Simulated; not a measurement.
A comparison from first-principles data. A metal film that reacts with Ge consumes substrate; on a shallow junction the depth consumed per thickness of contact matters as much as the driving force.

The yardstick is NiGe. 10 nm of metal is deposited and fully reacted. All products have no gap at this level.

Methods, by column: volume per atom: r²SCAN, relaxed cell; metal volume, Ge volume: r²SCAN, the element in its room-temperature structure; ΔH_f: r²SCAN, 0 K, against the elements in the same set-up, no fitted corrections.

Not checked to be the ambient phase: Y5Ge4 (Pnma, oP36). No claim is made that these are known or stable phases: Ni2Ge (P6₃/mmc, hP6); Ti5Ge4 (Pnma, oP36). Over 15 meV/atom above the lowest phase of their formula at hand: Ni2Ge (P6₃/mmc, hP6) (30 meV/atom, r²SCAN). All four compounds were run without spin polarisation. Spin–orbit coupling is left out unless named. No other phase of the formula is at hand at the same level beside Y5Ge4 (Pnma, oP36), Ti5Ge4 (Pnma, oP36). ΔH_f counts from the lowest computed solid of each element: Ge (Fd-3m), Ni (Fm-3m, ferromagnetic), Ti (P6/mmm, which r²SCAN puts below the usual hcp form), Y (P6_3/mmc).

| crystal | Ge atoms per metal atom | V (Å³/atom) | V of the metal (Å³/atom) | V of Ge (Å³/atom) | ΔH_f (eV/atom) |
|---|---|---|---|---|---|
| NiGe (Pnma), reference | 1.000 | 13.30 | 10.52 | 22.83 | −0.265 |
| Y5Ge4 (Pnma, oP36) | 0.800 | 24.36 | 33.49 | 22.83 | −1.020 |
| Ni2Ge (P6₃/mmc, hP6) | 0.500 | 11.51 | 10.52 | 22.83 | −0.230 |
| Ti5Ge4 (Pnma, oP36) | 0.800 | 15.97 | 17.31 | 22.83 | −0.738 |

The figures follow from the printed values by these rules: Ge consumed = metal thickness × y × V(Ge)/V(metal); product = metal thickness × (1 + y) × V/V(metal); ratio = consumed/product; volume change = product/(metal + consumed) − 1.

**Question.** Compute Ge consumed, product thickness, Ge consumed per nm of product and volume change for Y5Ge4 (Pnma, oP36), showing the steps.

**Answer.** 
Ge consumed: 10 × 0.800 × 22.83/33.49 = 5.45 nm; product thickness: 10 × (1 + 0.800) × 24.36/33.49 = 13.09 nm; Ge consumed per nm of product: 5.45/13.09 = 0.42; volume change: 100 × (13.09/(10 + 5.45) − 1) = −15 %.

**Question.** Put the candidates in order of Ge consumed per nm of product, lowest first.

**Answer.** The same steps for every row:

```csv
crystal,Ge consumed (nm),product thickness (nm),consumed per nm of product,volume change (%)
"NiGe (Pnma), reference",21.70,25.29,0.86,−20
"Y5Ge4 (Pnma, oP36)",5.45,13.09,0.42,−15
"Ni2Ge (P6₃/mmc, hP6)",10.85,16.41,0.66,−21
"Ti5Ge4 (Pnma, oP36)",10.55,16.61,0.64,−19
```

Ranking by Ge consumed per nm of product, lowest first: Y5Ge4 (Pnma, oP36) (0.42 ± 0.013), Ti5Ge4 (Pnma, oP36) (0.64 ± 0.020) ≈ Ni2Ge (P6₃/mmc, hP6) (0.66 ± 0.021), NiGe (0.86 ± 0.027). The ± follows from allowances picked for this note (volume per atom 1 %, 3 % for the model), carried to first order and added in quadrature; ≈ joins neighbours closer than their two ± added in quadrature. On this figure 3 of 3 candidates do clearly better than the reference.

Which phase forms first is kinetic; barrier heights, resistivities and agglomeration are not treated. Phases over 50 meV/atom above the lowest one at hand were not drawn (by r²SCAN where it compared them, else by the largest value; a layered or molecular lowest phase counts only with a dispersion term); other phases could lie lower still. The rows are a sample and no shortlist: familiar crystals first, some related and some not, whatever their agreement with measurement; tables with many equal figures were not kept. Limits of the draw: ΔH_f under −0.03 eV/atom; for ΔH_f, runs without a dispersion term and no Mn. As a rule kept out of such tables: 4f compounds, open-shell compounds run without a Hubbard term, cells found unstable in the tests at hand, cells close to a higher symmetry, and runs set to a pressure or over 12 % in volume from the crystal's fullest run.
